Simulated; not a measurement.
## AcSe in the WC-type structure

Level of theory: DFT, PBE, scalar-relativistic, no spin polarisation; plane waves to 600 eV with PAW datasets, 4×4×6 k-mesh, Gaussian smearing of 0.05 eV; PAW files: the program's generated set soft_2.

```
CELL_PARAMETERS angstrom
8.45657 0.00000 0.00000
-4.22828 7.32360 0.00000
0.00000 0.00000 4.15836
ATOMIC_POSITIONS crystal
Ac 0.00000 0.00000 0.00000
Se 0.33333 0.16667 0.50000
Ac 0.00000 0.50000 0.00000
Se 0.33333 0.66667 0.50000
Ac 0.50000 0.00000 0.00000
Se 0.83333 0.16667 0.50000
Ac 0.50000 0.50000 0.00000
Se 0.83333 0.66667 0.50000
```

The start was a prototype's sites filled with these elements, not a measured cell.

The cell above (space group P-6m2 at a tolerance of 0.05 Å) comes from a relaxation within its symmetry on a finer mesh. All atoms were then moved at random (spread 0.05 Å) and the cell was relaxed without symmetry at fixed volume.

A non-hydrostatic stress of up to 0.3 GPa remains in this cell.

Does the structure survive?

It returns: the energy ends 0.3 meV/atom under the undisturbed cell and space group P-6m2 is found again (tolerance 0.05 Å). The test covers only distortions that fit this cell.

No spin–orbit coupling, a notable omission for heavy elements. The k-mesh is coarse, so small energy differences aren't converged.

Wall-clock times with 8 atoms in the input, where recorded: PBE single point, 30 s; PBE fixed-volume relaxation, 8.9 min. They ran on 2 threads of Arm Neoverse V2. Launch command: `dft run input.yaml --threads 2 --pin off --max-ram 3072MiB --backend cpu --events-out ev --progress --plain --runs-dir out`. This isn't a like-for-like benchmark. The hosts were shared, so the times are rough. The program was a development build.
